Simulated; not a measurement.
**SnBrCl3: balancing the decomposition**

The calculation used DFT PBE, scalar-relativistic, plane waves, PAW. Settings: cutoff 420 eV, Γ-centred meshes spaced at most about 0.3 Å⁻¹ (2π included), Gaussian smearing. No spin polarisation.

The zero of energy is the elements' standard structures at the same level (Cl₂ as a molecule); no fitted shifts are applied. The references include grey tin and crystalline Br.

Temperature and zero-point effects are left out. Weakly bound directions are ill-defined at this level, which has no dispersion term (SnBrCl3 P4mm, SnBr4 P2_1/c, SnCl4 P2_1/c). The reference form of Br is held partly by dispersion forces, which this level lacks.

A trial structure of SnBrCl3 (reached from: LaSiPt3 type (P4mm); relaxed: space group P4mm (No. 99), a = 4.876 Å, c = 8.071 Å) has a formation energy of -0.547 eV/atom. At its composition the lowest mixture among the elements and 6 reference phases computed alike (others may be missing) consists of these:

| phase | source | ΔE_f (eV/atom) |
| --- | --- | --- |
| SnBr4 (P2_1/c) | Materials Project | -0.688 |
| SnCl4 (P2_1/c) | Materials Project | -0.986 |

Question: Write the balanced decomposition and find its energy per atom, per formula unit and per mole of formula units.

Answer: Balancing Sn, Br and Cl gives 4 SnBrCl3 → SnBr4 + 3 SnCl4. The left side holds 20 atoms, and the products take 5/20 (SnBr4) and 15/20 (SnCl4) of them. The mixture therefore lies at 5/20 × (-0.688) + 15/20 × (-0.986) = -0.912 eV/atom. The reaction energy is -0.912 − (-0.547) = -0.365 eV/atom. Times 5 atoms that is -1.825 eV per SnBrCl3, and times 96.485 it is -176 kJ per mole of SnBrCl3. Decomposition is downhill, so the trial structure is unstable against this mixture.
